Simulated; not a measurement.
MgZnS2:
```yaml
crystal:
  lattice:
    - [3.88177, 0.00000, 0.00000]
    - [0.00000, 3.88177, 0.00000]
    - [0.00000, 0.00000, 5.53271]
  atoms:
    - { symbol: Mg, position: [0.50000, 0.50000, 0.50000] }
    - { symbol: Zn, position: [0.00000, 0.00000, 0.00000] }
    - { symbol: S, position: [0.00000, 0.50000, 0.23551] }
    - { symbol: S, position: [0.50000, 0.00000, 0.76449] }
```

Cartesian axes are those of the cell as given.

Problem. Give the high-frequency dielectric tensor and the Born effective charge tensors of the independent atoms from DFPT, PBEsol in a plane-wave PAW code.

Solution. 
ε∞:
```
5.10  0.00  0.00
0.00  5.10  0.00
0.00  0.00  4.95
```
Z* of atom 1 (Mg), rows: field, columns: displacement, in e:
```
1.79  0.00  0.00
0.00  1.79  0.00
0.00  0.00  2.19
```
Z* of atom 2 (Zn), rows: field, columns: displacement, in e:
```
2.07  0.00  0.00
0.00  2.07  0.00
0.00  0.00  1.65
```
Z* of atom 3 (S), rows: field, columns: displacement, in e:
```
-1.71   0.00   0.00
 0.00  -2.14   0.00
 0.00   0.00  -1.92
```

Space group P-4m2. The workflow started from a Materials Project entry (that database holds measured and hypothetical structures alike); the Crystallography Open Database copy checked does not list it. With Mg and Zn taken as one species the cell is close to the higher symmetry F-43m, so it may be an ordered model of a mixed-site phase. Whether it is the stable phase at ambient conditions was not checked. Symmetry was held in the PBEsol relaxation; of distortions, only those at the zone centre were tested.

Potentials: the later of the program's two PAW sets.
